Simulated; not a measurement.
A run. Input:

Input:
```yaml
crystal:
  lattice:
    - [3.9106995517, 0.0, 0.0]
    - [-1.9553497758, 3.3867651583, 0.0]
    - [0.0, 0.0, 6.4534156592]
  atoms:
    - { symbol: Si, position: [0.6666666667, 0.3333333333, 0.8746352812] }
    - { symbol: Si, position: [0.3333333333, 0.6666666667, 0.3746352812] }
    - { symbol: Ge, position: [0.6666666667, 0.3333333333, 0.5003647188] }
    - { symbol: Ge, position: [0.3333333333, 0.6666666667, 0.0003647188] }
kpoints:
  mp_grid: { grid: [6, 6, 3] }
hamiltonian:
  xc: hse06
  pseudopotentials: { paw: { folder: ./paw }, kind: paw_fr }
magnetization: { noncollinear: true, spin_orbit: true }
scf:
  n_extra_bands: 12
  occupations: { method: gaussian, width: 0.02 }
output:
  eigenvalues: true
  eigenstates:
    e_range: [-9.0, 9.5]
    kpoints:
      - [0.0, 0.0, 0.0]  # VBM
      - [0.0, -0.5, 0.0]  # CBM
      - [0.0, 0.0, 0.0]  # GAMMA
      - [0.0, 0.0, 0.5]  # A
      - [0.3333333333, 0.3333333333, 0.0]  # K
      - [0.3333333333, 0.3333333333, 0.5]  # H
      - [0.5, 0.0, 0.0]  # M
      - [0.5, 0.0, 0.5]  # L
```

Output (shortened):

```
Pseudopotential: Si, paw, valence charge 4
Pseudopotential: Ge, paw, valence charge 14
Functional definition: HSE06
non-collinear run that drives no moment, with spin-orbit …
Crystal: 4 atoms, lattice volume = 85.473 Å³
Basis set: ecut = 420 eV, 1689 PW (Γ)
Bands: 48, of which v1, the nominal top of the filled ones, is band 36 counted from 1 (35 counted from 0)
Symmetry: 12 space group operations + 12 with time reversal
k-points: 14 of 108 (time reversal used)
Projection manifold: j_resolved (fully-relativistic pseudo-atomic orbitals)
SCF iter   1: F=—  HF=-9861.752555 eV  |F-HF|=—  |Δ(HF+E_count)|=         —  Δρ=4.12e-2  dr2=1.22e0  dr2_m=0.00e0 (ungated)  ethr=1.00e-1  |M|=0.00e0 ∫|m|=0.00e0 μB  |m|>n=0.0e0 m-floor=0.0e0 τ_xc=0.0e0  β_m=0.30  ⟨swp⟩=4.6  Hψ=2572  notcnv=0
preconditioner: auto → none
SCF iter   2: F=—  HF=-9861.649419 eV  |F-HF|=—  |Δ(HF+E_count)|=   1.03e-1  Δρ=2.81e-2  dr2=5.26e-1  dr2_m=0.00e0 (ungated)  ethr=3.39e-3  |M|=0.00e0 ∫|m|=0.00e0 μB  |m|>n=0.0e0 m-floor=0.0e0 τ_xc=0.0e0  β_m=0.58  ⟨swp⟩=3.5  Hψ=1444  notcnv=0  defer=2
iter 3 solved again at ethr=1.50e-5 eV; its pass at ethr=1.46e-3 eV (dr2=5.40e-3 eV) is discarded
SCF iter   3: F=—  HF=-9861.594538 eV  |F-HF|=—  |Δ(HF+E_count)|=   5.49e-2  Δρ=2.63e-3  dr2=4.74e-3  dr2_m=0.00e0 (ungated)  ethr=1.50e-5  |M|=0.00e0 ∫|m|=0.00e0 μB  |m|>n=0.0e0 m-floor=0.0e0 τ_xc=0.0e0  β_m=0.53  ⟨swp⟩=5.9  Hψ=3873  notcnv=0  defer=22
SCF iter   4: F=—  HF=-9861.590442 eV  |F-HF|=—  |Δ(HF+E_count)|=   4.10e-3  Δρ=1.36e-3  dr2=7.13e-4  dr2_m=0.00e0 (ungated)  ethr=1.32e-5  |M|=0.00e0 ∫|m|=0.00e0 μB  |m|>n=0.0e0 m-floor=0.0e0 τ_xc=0.0e0  β_m=0.67  ⟨swp⟩=4.1  Hψ=1919  notcnv=0  defer=4
SCF iter   5: F=—  HF=-9861.590708 eV  |F-HF|=—  |Δ(HF+E_count)|=   2.66e-4  Δρ=2.54e-4  dr2=3.97e-5  dr2_m=0.00e0 (ungated)  ethr=1.98e-6  |M|=0.00e0 ∫|m|=0.00e0 μB  |m|>n=0.0e0 m-floor=0.0e0 τ_xc=0.0e0  β_m=0.68  ⟨swp⟩=3.1  Hψ=1486  notcnv=0  defer=4
SCF iter   6: F=-9861.590697 eV  HF=-9861.590697 eV  |F-HF|=7.93e-8  |Δ(HF+E_count)|=   1.16e-5  Δρ=7.89e-5  dr2=3.81e-6  dr2_m=0.00e0 (ungated)  ethr=1.10e-7  |M|=0.00e0 ∫|m|=0.00e0 μB  |m|>n=0.0e0 m-floor=0.0e0 τ_xc=0.0e0  ⟨swp⟩=3.9  Hψ=1718  notcnv=0  defer=4
SCF 1 stopped early in 6 iterations: F = -9861.590697 eV  dr2 = 3.81e-6
Crystal: 4 atoms, lattice volume = 85.473 Å³
Projection manifold: j_resolved (fully-relativistic pseudo-atomic orbitals)
Exchange kernel: α = 0.2500, screened, ω = 0.2079 Å⁻¹, Wigner–Seitz truncation, v(0) = 1045.9684 eV·Å³, q-mesh 6×6×3, nearest image of the exchange supercell L …
Frozen-core exchange: fock
SCF iter   1: F=—  HF=-9862.770526 eV  |F-HF|=—  |Δ(HF+E_count)|=         —  Δρ=7.01e-3  dr2=1.86e-2  dr2_m=0.00e0 (ungated)  ethr=1.06e-7  |M|=0.00e0 ∫|m|=0.00e0 μB  |m|>n=0.0e0 m-floor=0.0e0 τ_xc=0.0e0  β_m=0.30  ⟨swp⟩=11.2  Hψ=4006  notcnv=0
preconditioner: auto → none
SCF iter   2: F=—  HF=-9862.754122 eV  |F-HF|=—  |Δ(HF+E_count)|=   1.64e-2  Δρ=2.80e-3  dr2=5.89e-3  dr2_m=0.00e0 (ungated)  ethr=1.06e-7  |M|=0.00e0 ∫|m|=0.00e0 μB  |m|>n=0.0e0 m-floor=0.0e0 τ_xc=0.0e0  β_m=0.65  ⟨swp⟩=5.0  Hψ=2689  notcnv=0
SCF iter   3: F=—  HF=-9862.751534 eV  |F-HF|=—  |Δ(HF+E_count)|=   2.59e-3  Δρ=9.81e-4  dr2=1.41e-3  dr2_m=0.00e0 (ungated)  ethr=1.06e-7  |M|=0.00e0 ∫|m|=0.00e0 μB  |m|>n=0.0e0 m-floor=0.0e0 τ_xc=0.0e0  β_m=0.55  ⟨swp⟩=5.0  Hψ=2503  notcnv=0
SCF iter   4: F=—  HF=-9862.762230 eV  |F-HF|=—  |Δ(HF+E_count)|=   1.07e-2  Δρ=5.05e-4  dr2=1.23e-4  dr2_m=0.00e0 (ungated)  ethr=1.06e-7  |M|=0.00e0 ∫|m|=0.00e0 μB  |m|>n=0.0e0 m-floor=0.0e0 τ_xc=0.0e0  β_m=0.55  ⟨swp⟩=5.0  Hψ=2634  notcnv=0
SCF iter   5: F=—  HF=-9862.762225 eV  |F-HF|=—  |Δ(HF+E_count)|=   4.86e-6  Δρ=2.03e-4  dr2=4.29e-5  dr2_m=0.00e0 (ungated)  ethr=1.06e-7  |M|=0.00e0 ∫|m|=0.00e0 μB  |m|>n=0.0e0 m-floor=0.0e0 τ_xc=0.0e0  β_m=0.64  ⟨swp⟩=2.0  Hψ=1176  notcnv=0
SCF iter   6: F=—  HF=-9862.762532 eV  |F-HF|=—  |Δ(HF+E_count)|=   3.07e-4  Δρ=1.83e-4  dr2=1.55e-5  dr2_m=0.00e0 (ungated)  ethr=4.56e-8  |M|=0.00e0 ∫|m|=0.00e0 μB  |m|>n=0.0e0 m-floor=0.0e0 τ_xc=0.0e0  β_m=0.64  ⟨swp⟩=4.4  Hψ=2249  notcnv=0
SCF iter   7: F=-9862.762523 eV  HF=-9862.762523 eV  |F-HF|=5.60e-7  |Δ(HF+E_count)|=   8.85e-6  Δρ=3.48e-5  dr2=1.03e-6  dr2_m=0.00e0 (ungated)  ethr=4.18e-8  |M|=0.00e0 ∫|m|=0.00e0 μB  |m|>n=0.0e0 m-floor=0.0e0 τ_xc=0.0e0  ⟨swp⟩=3.0  Hψ=1505  notcnv=0
SCF 2 stopped early in 7 iterations: F = -9862.762523 eV  dr2 = 1.03e-6
hybrid outer 1: dexx = +1.359e-2 eV, tail = 6.48e-5 eV
Crystal: 4 atoms, lattice volume = 85.473 Å³
Projection manifold: j_resolved (fully-relativistic pseudo-atomic orbitals)
Exchange kernel: α = 0.2500, screened, ω = 0.2079 Å⁻¹, Wigner–Seitz truncation, v(0) = 1045.9684 eV·Å³, q-mesh 6×6×3, nearest image of the exchange supercell L …
Frozen-core exchange: fock
SCF iter   1: F=—  HF=-9862.762867 eV  |F-HF|=—  |Δ(HF+E_count)|=         —  Δρ=6.96e-5  dr2=2.32e-6  dr2_m=0.00e0 (ungated)  ethr=8.99e-7  |M|=0.00e0 ∫|m|=0.00e0 μB  |m|>n=0.0e0 m-floor=0.0e0 τ_xc=0.0e0  β_m=0.30  ⟨swp⟩=6.9  Hψ=1635  notcnv=0
preconditioner: auto → none
iter 2 solved again at ethr=3.49e-10 eV; its pass at ethr=4.72e-9 eV (dr2=1.26e-7 eV) is discarded
SCF iter   2: F=—  HF=-9862.762867 eV  |F-HF|=—  |Δ(HF+E_count)|=   1.39e-7  Δρ=1.63e-5  dr2=5.75e-7  dr2_m=0.00e0 (ungated)  ethr=3.49e-10  |M|=0.00e0 ∫|m|=0.00e0 μB  |m|>n=0.0e0 m-floor=0.0e0 τ_xc=0.0e0  β_m=0.64  ⟨swp⟩=2.1  Hψ=3237  notcnv=0
SCF iter   3: F=—  HF=-9862.762871 eV  |F-HF|=—  |Δ(HF+E_count)|=   3.29e-6  Δρ=1.18e-5  dr2=6.92e-8  dr2_m=0.00e0 (ungated)  ethr=3.49e-10  |M|=0.00e0 ∫|m|=0.00e0 μB  |m|>n=0.0e0 m-floor=0.0e0 τ_xc=0.0e0  β_m=0.64  ⟨swp⟩=4.4  Hψ=1945  notcnv=0  defer=6
SCF iter   4: F=-9862.762871 eV  HF=-9862.762871 eV  |F-HF|=2.49e-9  |Δ(HF+E_count)|=   7.56e-8  Δρ=2.42e-6  dr2=7.19e-9  dr2_m=0.00e0 (ungated)  ethr=1.73e-10  |M|=0.00e0 ∫|m|=0.00e0 μB  |m|>n=0.0e0 m-floor=0.0e0 τ_xc=0.0e0  ⟨swp⟩=3.2  Hψ=1555  notcnv=0  defer=2
SCF 3 converged in 4 iterations: F = -9862.762871 eV  dr2 = 7.19e-9
hybrid outer 2: dexx = +6.809e-7 eV, tail = 3.95e-8 eV, Δε = 3.26e-3 eV (about 1.12e-4 eV left of the loop's levels)
NSCF: frozen V_eff on 8 k-points
hybrid SCF converged: 2 outer / 11 inner (+6 warm-up), last move |dexx| = 6.81e-7 eV, tail = 3.95e-8 eV
Stability not checked (fock_operator)
Magnetization: |M| = 0.0000 μB,  M = (+0.0000, +0.0000, +0.0000) μB
Absolute magnetization: 0.0000 μB (∫|m|)
  site 0: m = (+0.0000, +0.0000, +0.0000) μB, |m| = 0.0000 μB  (R = 0.99 Å)
  site 1: m = (+0.0000, +0.0000, +0.0000) μB, |m| = 0.0000 μB  (R = 0.99 Å)
  site 2: m = (+0.0000, +0.0000, +0.0000) μB, |m| = 0.0000 μB  (R = 0.99 Å)
  site 3: m = (+0.0000, +0.0000, +0.0000) μB, |m| = 0.0000 μB  (R = 0.99 Å)
Free energy (F): -9862.762868 eV
Frozen-core exchange: fock
Harris-Foulkes:  -9862.762868 eV  (|F-HF|=2.49e-9)
Internal energy: -9862.762868 eV  (E = F + TS)
E sigma→0 (E₀):  -9862.762868 eV
Fermi energy:    7.850077 eV
--- Per-component energies (eV) ---
  E_band       = -387.120690
  E_kinetic    = 265.189251
  E_local      = -4862.142965  (includes V_loc(G=0)·N_el)
  E_nonlocal   = 479.909080
  E_hartree    = 2315.035087
  E_xc         = -207.214691
  E_vxc        = -182.269216  (∫ρ·V_xc dr)
  E_exx        = -120.178716  (= α·E_x^exact, valence–valence)
  E_paw        = -4979.764117  (= ΣΔE_a)
  E_vpaw       = -477.519612  (= ΣTr[D̂ρ^β])
  E_aug_tail   = 0.000115  (compensation charges beyond the density's cutoff)
  E_ewald      = -2752.746755
  E_core_change = -0.849157  (= ΣΔE_core)
  E_smearing   =  0.000000  (= −TS)
  E_closure    =  0.000000  (closes the sum)
  Σ components = -9862.762868   (vs F -9862.762868, Δ=0.00e0)
  [band-id]    e_kinetic+e_local+e_nonlocal+2·e_hartree+e_vxc+2·e_exx+e_vpaw+e_augmentation_tail = -387.120604   (vs E_band -387.120690, Δ=8.53e-5)
--- Band table (eV; the first three rows and the last of 14) ---
  k-point 0: bands = ["-20.7153", "-20.7153", "-20.7121", "-20.7121", "-20.7119", "-20.7119", "-20.7108", "-20.7108", "-20.1244", "-20.1244", "-20.1221", "-20.1221", "-20.1072", "-20.1072", "-20.1066", "-20.1066", "-20.1060", "-20.1060", "-20.1022", …
  k-point 1: bands = ["-20.7145", "-20.7145", "-20.7127", "-20.7127", "-20.7118", "-20.7118", "-20.7111", "-20.7111", "-20.1238", "-20.1238", "-20.1227", "-20.1227", "-20.1064", "-20.1064", "-20.1061", "-20.1061", "-20.1060", "-20.1060", "-20.1034", …
  k-point 2: bands = ["-20.7153", "-20.7147", "-20.7131", "-20.7116", "-20.7113", "-20.7113", "-20.7101", "-20.7096", "-20.1241", "-20.1236", "-20.1231", "-20.1196", "-20.1075", "-20.1072", "-20.1062", "-20.1058", "-20.1055", "-20.1043", "-20.1025", …
  k-point 13: bands = ["-20.7139", "-20.7132", "-20.7132", "-20.7120", "-20.7101", "-20.7101", "-20.7064", "-20.7064", "-20.1236", "-20.1199", "-20.1195", "-20.1195", "-20.1067", "-20.1067", "-20.1054", "-20.1054", "-20.1039", "-20.1024", "-20.1005", …
```

Cost: around 12 core-minutes (rough) on shared cores.

The points marked VBM and CBM come from a semilocal run.

Space group P6_3mc (wurtzite). The first step of the workflow began from a Materials Project structure, measured or hypothetical; the Crystallography Open Database copy checked does not list it. Its standing as an ambient phase is unchecked. The HSE06 relaxation kept the symmetry of its start; its stability against distortions is not shown here.

Potentials: the earlier of the program's two PAW sets. The files were generated under PBE; for this HSE06 run the program regenerated the frozen cores, and the local potential with them.

The program is a plane-wave DFT code.
